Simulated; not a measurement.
MgIn$_{2}$O$_{4}$:
```yaml
crystal:
  lattice:
    - [0.00000, 4.47542, 4.47542]
    - [4.47542, 0.00000, 4.47542]
    - [4.47542, 4.47542, 0.00000]
  atoms:
    - { symbol: In, position: [0.62500, 0.62500, 0.62500] }
    - { symbol: In, position: [0.12500, 0.62500, 0.62500] }
    - { symbol: In, position: [0.62500, 0.12500, 0.62500] }
    - { symbol: In, position: [0.62500, 0.62500, 0.12500] }
    - { symbol: Mg, position: [0.25000, 0.25000, 0.25000] }
    - { symbol: Mg, position: [0.00000, 0.00000, 0.00000] }
    - { symbol: O, position: [0.86892, 0.86892, 0.86892] }
    - { symbol: O, position: [0.39324, 0.86892, 0.86892] }
    - { symbol: O, position: [0.86892, 0.39324, 0.86892] }
    - { symbol: O, position: [0.86892, 0.86892, 0.39324] }
    - { symbol: O, position: [0.38108, 0.38108, 0.38108] }
    - { symbol: O, position: [0.85676, 0.38108, 0.38108] }
    - { symbol: O, position: [0.38108, 0.85676, 0.38108] }
    - { symbol: O, position: [0.38108, 0.38108, 0.85676] }
```

Relaxed with PBEsol. Special points in fractions of this cell's reciprocal vectors: Γ (0.000, 0.000, 0.000); X (0.500, 0.000, 0.500); U (0.625, 0.250, 0.625); K (0.375, 0.375, 0.750); L (0.500, 0.500, 0.500); W (0.500, 0.250, 0.750).

Task: List the band energies nearest the valence-band maximum at these points for PBEsol (plane waves, PAW).

Result: In eV from the valence-band maximum; about four levels below and three above (degenerate sets whole), none deeper than 8.9 eV; points with the same levels are listed once.

| k | below | above |
|---|---|---|
| Γ | -0.06 -0.06 0.00 0.00 0.00 | 1.92 5.54 5.54 5.54 |
| X | -0.46 -0.46 -0.11 -0.11 | 5.08 5.08 6.70 6.70 |
| U | -0.68 -0.54 -0.33 -0.10 | 5.04 5.31 6.03 |
| L | -0.59 -0.59 -0.30 -0.07 -0.07 | 4.27 4.92 6.57 6.57 |
| W | -0.69 -0.69 -0.26 -0.26 | 5.26 5.26 6.22 6.22 |

Space group Fd-3m (spinel). A made-up cell: these elements were put on the sites of a structure type; the Crystallography Open Database copy checked does not list it. Whether it is the stable phase at ambient conditions was not checked. Symmetry was held in the PBEsol relaxation; its stability against distortions is not shown here. Scalar-relativistic: spin–orbit coupling is off unless named, which matters more the heavier the elements.

Potentials: the earlier of the program's two PAW sets. The files were generated under PBE; for other functionals the program regenerates the frozen cores, and for LDA and PBEsol the local potential too.
